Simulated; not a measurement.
BN:
```xyz
2
Lattice="1.2443 0.7184 3.2265 -1.2443 0.7184 3.2265 0.0000 -1.4368 3.2265" Properties=species:S:1:pos:R:3 pbc="T T T"
B      0.0000     0.0000     9.6770
N      0.0000     0.0000     3.2203
```

Tensor components refer to the Cartesian frame of this cell.

Task: Give the high-frequency dielectric tensor and the Born effective charge tensors of the independent atoms from DFPT, plane-wave PAW LDA.

Result: 
ε∞:
```
4.95  0.00  0.00
0.00  4.95  0.00
0.00  0.00  2.82
```
Z* of atom 1 (B), rows: field, columns: displacement, in e:
```
2.69  0.00  0.00
0.00  2.69  0.00
0.00  0.00  0.76
```
Z* of atom 2 (N), rows: field, columns: displacement, in e:
```
-2.69   0.00   0.00
 0.00  -2.69   0.00
 0.00   0.00  -0.76
```

Space group R3m. The workflow started from a Materials Project entry (that database holds measured and hypothetical structures alike); the Crystallography Open Database copy checked does not list it. It is not the phase usual at ambient conditions (space group No. 186, 194, 216). The LDA relaxation kept the symmetry of its start; phonons on a q-mesh show no instability. A crystal of weakly bound layers computed without a dispersion correction: the cell and the soft elastic constants depend strongly on that.

Potentials: the later of the program's two PAW sets.
